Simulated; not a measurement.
## ZrB and its competing phases

The calculation used DFT PBE, scalar-relativistic, plane waves, PAW. All cells share a 420 eV cutoff and Γ-centred k meshes spaced about 0.3 Å⁻¹ or finer (0.25 for metals, 2π included). No spin polarisation.

Energies over the elements count from the elements' standard structures at the same level, with no fitted energy shifts.

All energies are static (0 K, no zero-point motion).

The competitors are the elements and 3 reference phases of this chemical system (from databases or known types: ZrB, ZrB12, ZrB2), relaxed at the same level; other known phases may be missing.

The candidate was reached from: TePt type (R-3m).

```xyz
4
Lattice="1.5962 0.9216 6.3021 -1.5962 0.9216 6.3021 0.0000 -1.8432 6.3021" Properties=species:S:1:pos:R:3 pbc="T T T"
Zr    0.0000    0.0000   17.1874
Zr    0.0000    0.0000    1.7188
B     0.0000    0.0000   12.5984
B     0.0000    0.0000    6.3078
```

Question: Is it stable, and against what?

Answer: Not stable. Its formation energy is -0.732 eV/atom. The lowest competing mixture at this composition is this:

```csv
phase,space group,source,share of atoms,ΔE_f (eV/atom)
Zr,-,element,0.2500,-0.0009
ZrB2,P6/mmm (No. 191),Materials Project,0.7500,-1.019
```

The lowest database cell of Zr (-0.0009) lies slightly below the reference, hence the non-zero entry.

The mixture lies at -0.764 eV/atom, and the candidate lies 32 meV/atom above it (33 meV/atom from unrounded values). The candidate matches no cell in the subsets of the Crystallography Open Database and the Materials Project at hand. Such a margin is small enough for a metastable phase. Phonons aren't part of this comparison. The part of the Crystallography Open Database at hand lists this formula in another space group (No. 225). 
